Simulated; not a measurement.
# Ba2Hg: vacancy hop by nudged elastic band

Run with:

```bash
dft run input.yaml --threads 4 --pin off --max-ram 8192MiB --backend cpu --events-out ev --progress --plain --runs-dir out
```

Input:

```yaml
crystal:
  lattice:
    - [0.0, 8.453618, -2.8e-07]
    - [8.453618, 0.0, -2.8e-07]
    - [4.2268085, 4.2268085, -15.28695828]
  atoms:
    - { symbol: Ba, position: [0.18335708, 0.1894895, 0.12996137] }
    - { symbol: Ba, position: [0.31446598, 0.3135855, 0.37151494] }
    - { symbol: Hg, position: [0.00180192, 0.00016701, 0.00048413] }
    - { symbol: Ba, position: [0.1838252, 0.18679647, 0.62937931] }
    - { symbol: Ba, position: [0.31566756, 0.31109828, 0.8725119] }
    - { symbol: Hg, position: [0.00140588, 0.00125119, 0.5004573] }
    - { symbol: Ba, position: [0.18862216, 0.68735626, 0.12835059] }
    - { symbol: Ba, position: [0.32142405, 0.81657162, 0.36847082] }
    - { symbol: Hg, position: [0.00313686, 0.50566809, -0.00224293] }
    - { symbol: Ba, position: [0.18493047, 0.68192095, 0.63160953] }
    - { symbol: Hg, position: [-0.00262159, 0.50052548, 0.50182815] }
    - { symbol: Ba, position: [0.6839133, 0.18775736, 0.12914874] }
    - { symbol: Ba, position: [0.81613448, 0.31137628, 0.37167144] }
    - { symbol: Hg, position: [0.50333465, 0.00123774, -0.00241073] }
    - { symbol: Ba, position: [0.6885346, 0.18568268, 0.62892103] }
    - { symbol: Ba, position: [0.8170161, 0.31719691, 0.8712075] }
    - { symbol: Hg, position: [0.50047527, -0.00055946, 0.49931799] }
    - { symbol: Ba, position: [0.68791901, 0.69099789, 0.12874721] }
    - { symbol: Ba, position: [0.81371712, 0.81561507, 0.37048349] }
    - { symbol: Hg, position: [0.50089848, 0.50631104, 0.00164825] }
    - { symbol: Ba, position: [0.68260466, 0.68436928, 0.62862989] }
    - { symbol: Ba, position: [0.8149519, 0.81500306, 0.86833753] }
    - { symbol: Hg, position: [0.50008014, 0.50284055, 0.49951121] }
kpoints:
  mp_grid: { grid: [2, 2, 1] }
magnetization:
  spin_polarized: false
scf:
  occupations: { method: gaussian, width: 0.1 }
hamiltonian:
  pseudopotentials: { kind: paw }
  xc: pbe
basis:
  ecutwfc: 420
neb:
  images: 5
  relax_end_points: true
  climbing: true
  f_tol: 0.1
  max_iterations: 40
  order_check: false
  final_atoms:
    - { symbol: Ba, position: [0.18335708, 0.1894895, 0.12996137] }
    - { symbol: Ba, position: [0.31446598, 0.3135855, 0.37151494] }
    - { symbol: Hg, position: [0.00180192, 0.00016701, 0.00048413] }
    - { symbol: Ba, position: [0.1838252, 0.18679647, 0.62937931] }
    - { symbol: Ba, position: [0.31566756, 0.31109828, 0.8725119] }
    - { symbol: Hg, position: [0.00140588, 0.00125119, 0.5004573] }
    - { symbol: Ba, position: [0.18862216, 0.68735626, 0.12835059] }
    - { symbol: Ba, position: [0.32142405, 0.81657162, 0.36847082] }
    - { symbol: Hg, position: [0.00313686, 0.50566809, -0.00224293] }
    - { symbol: Ba, position: [0.18493047, 0.68192095, 0.63160953] }
    - { symbol: Hg, position: [-0.00262159, 0.50052548, 0.50182815] }
    - { symbol: Ba, position: [0.6839133, 0.18775736, 0.12914874] }
    - { symbol: Ba, position: [0.81613448, 0.31137628, 0.37167144] }
    - { symbol: Hg, position: [0.50333465, 0.00123774, -0.00241073] }
    - { symbol: Ba, position: [0.6885346, 0.18568268, 0.62892103] }
    - { symbol: Ba, position: [0.8170161, 0.31719691, 0.8712075] }
    - { symbol: Hg, position: [0.50047527, -0.00055946, 0.49931799] }
    - { symbol: Ba, position: [0.68791901, 0.69099789, 0.12874721] }
    - { symbol: Ba, position: [0.81371712, 0.81561507, 0.37048349] }
    - { symbol: Hg, position: [0.50089848, 0.50631104, 0.00164825] }
    - { symbol: Ba, position: [0.68260466, 0.68436928, 0.62862989] }
    - { symbol: Ba, position: [1.31477456, 0.81632411, 0.86837966] }
    - { symbol: Hg, position: [0.50008014, 0.50284055, 0.49951121] }
```

Origin of the cell: a database entry, scaled a little.

The cell is 2×2×2 cells of Ba2Hg with one Ba taken out; atom 22 (Ba) hops into the empty site, 4.23 Å away before the end points are relaxed. All atoms were shaken by about 0.02 Å first.

Output (shortened):

```
SCF iter   1: F=—  HF=-199758.526569 eV  Δρ=2.82e-3  dr2=8.72e-1
SCF iter   2: F=—  HF=-199758.446807 eV  Δρ=1.01e-3  dr2=6.01e-2  defer=2
SCF iter   3: F=—  HF=-199758.445976 eV  Δρ=5.62e-4  dr2=1.11e-2  defer=2
[… 4 lines left out …]
SCF iter   8: F=—  HF=-199758.444677 eV  Δρ=6.85e-6  dr2=1.05e-6  defer=2
SCF iter   9: F=—  HF=-199758.444677 eV  Δρ=2.80e-6  dr2=2.42e-7  defer=2
SCF iter  10: F=-199758.444677 eV  HF=-199758.444677 eV  Δρ=1.88e-6  dr2=8.39e-8
NEB iter   1: max|band force component| = 8.851e-1 eV/Å  barrier→ = 0.5275 eV  barrier← = 0.5281 eV  Δτ_max = 0.2000 Å  (74 SCF iters)
NEB iter   2: max|band force component| = 3.238e-1 eV/Å  barrier→ = 0.3687 eV  barrier← = 0.3693 eV  CI = image 3  Δτ_max = 0.1119 Å  (51 SCF iters)
NEB iter   3: max|band force component| = 8.922e-2 eV/Å  barrier→ = 0.2787 eV  barrier← = 0.2792 eV  CI = image 3  Δτ_max = 0.0508 Å  (45 SCF iters)
NEB iter   4: max|band force component| = 8.739e-2 eV/Å  barrier→ = 0.2640 eV  barrier← = 0.2645 eV  CI = image 3  Δτ_max = 0.0421 Å  (9 SCF iters)
NEB iter   5: max|band force component| = 1.211e-1 eV/Å  barrier→ = 0.2584 eV  barrier← = 0.2589 eV  CI = image 3  Δτ_max = 0.0735 Å  (8 SCF iters)
NEB iter   6: max|band force component| = 5.911e-2 eV/Å  barrier→ = 0.2558 eV  barrier← = 0.2563 eV  CI = image 3  Δτ_max = 0.0000 Å  (40 SCF iters)
--- NEB band (7 images, 6 band iterations, 227 SCF iterations, 109 more in tests of the images' electronic states and relaxations of end points) ---
  forward barrier  = 0.255755 eV
  backward barrier = 0.256314 eV
  lagrangian_above_aufbau_ev (what the smearing adds, to first order; not taken off the barriers): saddle image -0.070834 eV, end points -0.107183 and -0.106775 eV
  climbing image's point = of an order that was not read
  energies are F+E_penalty+E_count in eV, relative to image 0
  image     s (Å)  Δ vs image 0  max|band force component| (eV/Å)
      0    0.0000      0.000000                                 —
      1    0.7753      0.056750                          5.911e-2
      2    1.5507      0.193688                          3.918e-2
  *   3    2.3263      0.255755                          2.726e-2
      4    3.0792      0.197335                          3.881e-2
      5    3.8321      0.061029                          4.607e-2
      6    4.5848     -0.000559                                 —
```

The converged band:

```json
{"image": "0", "path over all atoms (Å)": "0.00", "ΔF (eV)": "0.000", "Ba x": "10.58", "y": "10.53", "z (Å)": "-13.35"}
{"image": "1", "path over all atoms (Å)": "0.78", "ΔF (eV)": "0.057", "Ba x": "10.57", "y": "11.23", "z (Å)": "-13.31"}
{"image": "2", "path over all atoms (Å)": "1.55", "ΔF (eV)": "0.194", "Ba x": "10.57", "y": "11.95", "z (Å)": "-13.24"}
{"image": "3", "path over all atoms (Å)": "2.33", "ΔF (eV)": "0.256", "Ba x": "10.56", "y": "12.68", "z (Å)": "-13.20"}
{"image": "4", "path over all atoms (Å)": "3.08", "ΔF (eV)": "0.197", "Ba x": "10.57", "y": "13.38", "z (Å)": "-13.24"}
{"image": "5", "path over all atoms (Å)": "3.83", "ΔF (eV)": "0.061", "Ba x": "10.57", "y": "14.09", "z (Å)": "-13.31"}
{"image": "6", "path over all atoms (Å)": "4.58", "ΔF (eV)": "-0.001", "Ba x": "10.58", "y": "14.76", "z (Å)": "-13.35"}
```

Highest image (3), forces in eV/Å:

```xyz
23
Lattice="0.000 8.454 0.000 8.454 0.000 0.000 4.227 4.227 -15.287" Properties=species:S:1:pos:R:3:forces:R:3 pbc="T T T" image=3
Ba    2.121    2.182   -2.139    0.002    0.001    0.002
Ba    4.262    4.235   -5.579    0.005    0.000    0.002
Hg    0.338   -0.004   -0.269   -0.011    0.000    0.005
Ba    4.319    4.256   -9.474   -0.003   -0.001   -0.004
Ba    6.326    6.307  -13.330    0.000    0.002    0.002
Hg    2.152    2.171   -7.585   -0.002    0.001    0.003
Ba    6.343    2.083   -1.774   -0.002   -0.006    0.007
Ba    8.424    4.222   -5.575   -0.004    0.000    0.004
Hg    3.884    0.008   -0.252    0.011    0.001    0.004
Ba    8.420    4.253   -9.438    0.002    0.001   -0.005
Hg    6.349    2.013   -7.610    0.002   -0.007   -0.001
Ba    2.128    6.280   -2.137   -0.002    0.000    0.005
Ba    4.238    8.461   -5.637   -0.008    0.000   -0.003
Hg    0.144    4.225   -0.080   -0.007   -0.002   -0.004
Ba    4.227    8.481   -9.711   -0.001    0.000    0.004
Ba    6.330   10.598  -13.339   -0.002   -0.002    0.000
Hg    2.146    6.336   -7.594    0.002   -0.001    0.004
Ba    6.348    6.355   -1.784    0.000    0.007    0.008
Ba    8.463    8.448   -5.663    0.008    0.000    0.001
Hg    4.106    4.221   -0.034    0.008    0.000   -0.005
Ba    8.505    8.483   -9.711   -0.001   -0.001    0.003
Ba   10.556   12.679  -13.202    0.002    0.000   -0.027
Hg    6.335    6.448   -7.616   -0.001    0.008   -0.005
```

Barrier of this path: 0.26 eV forwards, 0.26 eV backwards, after 6 band iterations.

Caveats: no spin-orbit coupling, though heavy elements are present; the k mesh is coarse if the cell is a metal; a small cell with a neutral vacancy and no spin, whose shape can make like sites unlike; the cell is held at a rescaled volume, and strain moves barriers; the hop was drawn among near neighbours and need not be the easiest path; few images and a loose tolerance, and neither the top nor the ends were tested for their order; another atom moves far along the path.

Time: 24 min on 4 threads of Arm Neoverse N1, with other jobs on the host, peak memory 5.7 GiB, from the program's own first density.
